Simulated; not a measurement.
A trial cell of CsCl was relaxed with r2SCAN (plane waves to 500 eV, PAW, scalar-relativistic).

Before: P4₂/mnm (No. 136), tP8; a = b = 8.9240 Å, c = 5.1478 Å, α = β = γ = 90.00°.

After relaxation:

Simulated powder pattern, Cu Kα, λ = 1.54184 Å (kinematic, ideal powder, no thermal factors, no anomalous dispersion; the 24 strongest lines at most, above 1 %, up to 2θ = 90°):

```tsv
2θ (°)	I/Imax (%)
21.97	57
25.43	100
36.27	76
42.81	32
44.81	27
52.23	13
57.32	14
58.96	35
65.24	26
69.75	10
76.99	8.1
81.23	10
82.63	17
88.20	12
```

Problem. Identify the relaxed structure from its pattern: crystal system, space group and cell.

Solution. Cubic, Fm-3m (No. 225), cF8, rock salt type; a = b = c = 7.006 Å, α = β = γ = 90.00°. Sites: Cl 4a (0.000, 0.000, 0.000); Cs 4b (0.500, 0.500, 0.500).

Problem. Index the strongest lines.

Solution. 21.97° (111), 25.43° (200), 36.27° (220), 42.81° (311), 58.96° (420).

No spin polarisation in the result.

The run could not lose the symmetry of its start.

The first start was generated by placing the elements on the sites of a structure type. A measured structure of CsCl has the same space group, Fm-3m (No. 225); the sites were not compared with it. Another known form has space group No. 221.
